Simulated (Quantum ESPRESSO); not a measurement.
Field gradients of PbIF from PBE PAW (JTH datasets; density from pw.x of a modified build of Quantum ESPRESSO, gradients reconstructed from it by a script). The input of pw.x:

```
&CONTROL
  calculation = 'scf'
  prefix = 'x'
  pseudo_dir = './pseudo'
  outdir = './out'
  tprnfor = .true.
/
&SYSTEM
  ibrav = 0
  nat = 6
  ntyp = 3
  ecutwfc = 45
  ecutrho = 180
  occupations = 'fixed'
  nbnd = 32
/
&ELECTRONS
  conv_thr = 1e-11
/
ATOMIC_SPECIES
Pb 207.200 Pb.GGA_PBE-JTH.UPF
I 126.904 I.GGA_PBE-JTH.UPF
F 18.998 F.GGA_PBE-JTH.UPF
CELL_PARAMETERS angstrom
    4.235850000000     0.000000000000     0.000000000000
    0.000000000000     4.235850000000     0.000000000000
    0.000000000000     0.000000000000     9.459700000000
ATOMIC_POSITIONS crystal
Pb     0.000000000000     0.500000000000     0.842730000000
Pb     0.500000000000     0.000000000000     0.157270000000
I      0.500000000000     0.000000000000     0.671830000000
I      0.000000000000     0.500000000000     0.328170000000
F      0.000000000000     0.000000000000     0.000000000000
F      0.500000000000     0.500000000000     0.000000000000
K_POINTS automatic
5 5 3 0 0 0
```
The cell comes from the Materials Project (a computed structure). It is PbIF in P4/nmm; whether this form has been observed was not checked. Stability against distortions was not tested. The layers lie 3.3 Å apart; this gap hangs on dispersion, and neither it nor the stacking was checked against the measured crystal.

Vzz is the sum of three terms, each taken along its main axis: the smooth valence density, the ions (nucleus and frozen core) with the augmentation charges of all other spheres, and the all-electron minus smooth density in the atom's own sphere. The split hangs on the datasets.  Cores are frozen. Pb, I had no test against all-electron runs. Spin–orbit coupling is left out, a limit on Pb, I.

```
site             smooth valence density  ions and other spheres  own sphere  Vzz (a.u.)
---------------  ----------------------  ----------------------  ----------  ----------
Pb (atoms 1, 2)                   0.080                  -0.077  (withheld)  (withheld)
I (atoms 3, 4)                   -0.058                   0.049  (withheld)  (withheld)
```

What belongs in the gaps?


- Pb (atoms 1, 2), own sphere: 0.896
- Pb (atoms 1, 2), Vzz (a.u.): 0.900
- I (atoms 3, 4), own sphere: -0.943
- I (atoms 3, 4), Vzz (a.u.): -0.953
